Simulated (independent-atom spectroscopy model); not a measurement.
# X-ray reflectivity of TiSi₂ / Si

Simulated: specular X-ray reflectivity by Parratt recursion with Névot-Croce roughness and Henke factors; no beam divergence or background; θ is the grazing angle of incidence, not 2θ. Photon energy 8047.8 eV; layers from the top.

```
layer  density (g/cm³)  thickness (nm)  roughness of its top (nm)
TiSi₂             3.85             6.3                       0.24
   Si             2.33       substrate                       0.55
```

(θ (°), log₁₀ R): (0.100, -0.02), (0.150, -0.03), (0.200, -0.05), (0.250, -0.46), (0.300, -0.78), (0.350, -1.04), (0.400, -1.29), (0.450, -1.54), (0.500, -1.80), (0.550, -2.08), (0.600, -2.38), (0.650, -2.69), (0.700, -3.00), (0.750, -3.22), (0.800, -3.29), (0.850, -3.27), (0.900, -3.24), (0.950, -3.23), (1.000, -3.25), (1.050, -3.31), (1.100, -3.39), (1.150, -3.50), (1.200, -3.64), (1.250, -3.80), (1.300, -3.97), (1.350, -4.15), (1.400, -4.28), (1.450, -4.36), (1.500, -4.37), (1.550, -4.35), (1.600, -4.33), (1.650, -4.33), (1.700, -4.34), (1.750, -4.38), (1.800, -4.45), (1.850, -4.53), (1.900, -4.63), (1.950, -4.74), (2.000, -4.85), (2.050, -4.95)

The reflectivity stays below one half from 0.25° on. Away from its ends the grid shows 2 minima deeper than 0.02 in log₁₀ R, and log₁₀ R is -4.9 at 2.05°.
